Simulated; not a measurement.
BaTe:
```
CELL_PARAMETERS angstrom
      4.91515     0.00000     0.00000
      0.00000     4.91515     0.00000
      0.00000     0.00000    33.00000
ATOMIC_POSITIONS crystal
  Ba 0.00000 0.50000 0.44952
  Te 0.50000 0.00000 0.44558
  Te 0.00000 0.50000 0.55442
  Ba 0.50000 0.00000 0.55048
```
Free-standing layer in the xy plane with vacuum along z and no interaction between images.

Relaxed with PBE. Special points in fractions of this cell's reciprocal vectors: M (0.500, 0.500, 0.000); Γ (0.000, 0.000, 0.000); X (0.000, 0.500, 0.000).

### Question
List the band energies nearest the valence-band maximum at these points for PBE with spin–orbit coupling in a plane-wave PAW code.

### Answer
In eV from the valence-band maximum; about four levels below and three above (degenerate sets whole), none deeper than 8.9 eV; points with the same levels are listed once.

```tsv
k	below	above
M	-0.52 -0.52 -0.52 -0.52	1.95 1.95 1.95 1.95
Γ	-0.11 -0.11 0.00 0.00	1.52 1.52 2.28 2.28
X	-0.87 -0.87 -0.87 -0.87	3.30 3.30 3.30 3.30
```

Space group P4/nmm (square). The layer was typed in or built on a layer type; whether it exists free-standing was not checked. The PBE relaxation kept the symmetry of its start; whether a distortion lowers the energy is not shown.

Potentials: the later of the program's two PAW sets.
